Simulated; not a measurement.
# How far is this NaHgH2 from the hull?

The calculation used DFT PBE, scalar-relativistic, plane waves, PAW. Settings: cutoff 420 eV, Γ-centred meshes spaced at most about 0.3 Å⁻¹, and about 0.25 Å⁻¹ or finer for metals (2π included), Gaussian smearing. No spin polarisation.

Energies over the elements count from the elements' standard structures at the same level (H₂ as a molecule), with no fitted energy shifts. The references include crystalline Hg.

All energies are static (0 K, no zero-point motion). These runs have no spin–orbit coupling, which can matter for Hg. With hydrogen, zero-point motion can shift formation energies by some tens of meV/atom.

The competitors are the elements and 7 reference phases of this chemical system (from databases or known types: Na3Hg, Na3Hg2, Na8Hg3, NaH, NaHg, NaHg2, NaHg3), relaxed at the same level; other known phases may be missing.

The candidate was reached from: ordered mixture on the cation sites of rock salt.

Space group P4/mmm (No. 123). a = 3.738 Å, b = 3.738 Å, c = 4.215 Å, α = 90.00°, β = 90.00°, γ = 90.00°
| atom | site | symmetry | x | y | z |
| --- | --- | --- | --- | --- | --- |
| Na | 1a | 4/mmm | 0.0000 | 0.0000 | 0.0000 |
| Hg | 1d | 4/mmm | 0.5000 | 0.5000 | 0.5000 |
| H | 1b | 4/mmm | 0.0000 | 0.0000 | 0.5000 |
| H | 1c | 4/mmm | 0.5000 | 0.5000 | 0.0000 |

Question: Into what would it decompose?

Answer: Its formation energy is 0.177 eV/atom. The lowest competing mixture at this composition is this:

| phase | space group | source | share of atoms | ΔE_f (eV/atom) |
| --- | --- | --- | --- | --- |
| H₂ gas | - | element | 0.3750 | 0.000 |
| NaH | Fm-3m (No. 225) | COD | 0.2500 | -0.196 |
| NaHg2 | P6/mmm (No. 191) | COD | 0.3750 | -0.253 |

The mixture lies at -0.144 eV/atom, and the candidate lies 0.32 eV/atom above it. The candidate matches no cell in the subsets of the Crystallography Open Database and the Materials Project at hand. Such a cell could exist only far from equilibrium.
